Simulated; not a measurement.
Input:

P2O5:
```yaml
crystal:
  lattice:
    - [9.27089, 0.00000, 0.00000]
    - [0.00000, 4.90271, 0.00000]
    - [0.00000, 0.00000, 7.22349]
  atoms:
    - { symbol: P, position: [0.24393, 0.25000, 0.71108] }
    - { symbol: P, position: [0.75607, 0.75000, 0.28892] }
    - { symbol: P, position: [0.25607, 0.75000, 0.21108] }
    - { symbol: P, position: [0.74393, 0.25000, 0.78892] }
    - { symbol: P, position: [0.40096, 0.25000, 0.34828] }
    - { symbol: P, position: [0.59904, 0.75000, 0.65172] }
    - { symbol: P, position: [0.09904, 0.75000, 0.84828] }
    - { symbol: P, position: [0.90096, 0.25000, 0.15172] }
    - { symbol: O, position: [0.27656, 0.25000, 0.49627] }
    - { symbol: O, position: [0.72344, 0.75000, 0.50373] }
    - { symbol: O, position: [0.22344, 0.75000, 0.99627] }
    - { symbol: O, position: [0.77656, 0.25000, 0.00373] }
    - { symbol: O, position: [0.36261, 0.25000, 0.84035] }
    - { symbol: O, position: [0.63739, 0.75000, 0.15965] }
    - { symbol: O, position: [0.13739, 0.75000, 0.34035] }
    - { symbol: O, position: [0.86261, 0.25000, 0.65965] }
    - { symbol: O, position: [0.55008, 0.25000, 0.41069] }
    - { symbol: O, position: [0.44992, 0.75000, 0.58931] }
    - { symbol: O, position: [0.94992, 0.75000, 0.91069] }
    - { symbol: O, position: [0.05008, 0.25000, 0.08931] }
    - { symbol: O, position: [0.13777, 0.99852, 0.71991] }
    - { symbol: O, position: [0.86223, 0.00148, 0.28009] }
    - { symbol: O, position: [0.36223, 0.00148, 0.21991] }
    - { symbol: O, position: [0.63777, 0.99852, 0.78009] }
    - { symbol: O, position: [0.63777, 0.50148, 0.78009] }
    - { symbol: O, position: [0.36223, 0.49852, 0.21991] }
    - { symbol: O, position: [0.86223, 0.49852, 0.28009] }
    - { symbol: O, position: [0.13777, 0.50148, 0.71991] }
```

This is the r²SCAN-relaxed structure. Tensor components refer to the Cartesian frame of this cell.

Q: All from r²SCAN in a plane-wave PAW code, unless another level is named. Predict the band gap.

A: 6.15 eV (smallest direct gap 6.15 eV).

Q: Give the conduction-band minimum.

A: at Γ.

Q: Next, the valence-band maximum?

A: on the Γ–Z line, 40 % of the way from Γ (k = 0.000, 0.000, 0.198 in fractions of the reciprocal vectors).

Space group Pnma. The first step of the workflow began from a Materials Project structure, measured or hypothetical; the Crystallography Open Database files this formula in space group No. 62, but the cells were not matched. Its standing as an ambient phase is unchecked. The cell was relaxed with r²SCAN under the symmetry of its start; its stability against distortions is not shown here. A crystal of weakly bound layers computed without a dispersion correction: the cell and the soft elastic constants depend strongly on that.

Potentials: the later of the program's two PAW sets.
